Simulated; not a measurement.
TePb:
```yaml
crystal:
  lattice:
    - [0.00000, 3.28429, 3.28429]
    - [3.28429, 0.00000, 3.28429]
    - [3.28429, 3.28429, 0.00000]
  atoms:
    - { symbol: Te, position: [0.00000, 0.00000, 0.00000] }
    - { symbol: Pb, position: [0.50000, 0.50000, 0.50000] }
```

Relaxed with PBE.

### Question
Give charges and volumes of the independent atoms from Bader basins, DFT-PBE with PAW potentials.

### Answer


```csv
atom,Bader charge (e),Bader volume (Å³)
Te1,-0.71,41.7
Pb2,+0.71,29.1
```

Space group Fm-3m (rock salt). The cell was relaxed with PBE under the symmetry of its start; of distortions, only those at the zone centre were tested. Spin–orbit coupling is left out wherever it is not named.

Potentials: the later of the program's two PAW sets.
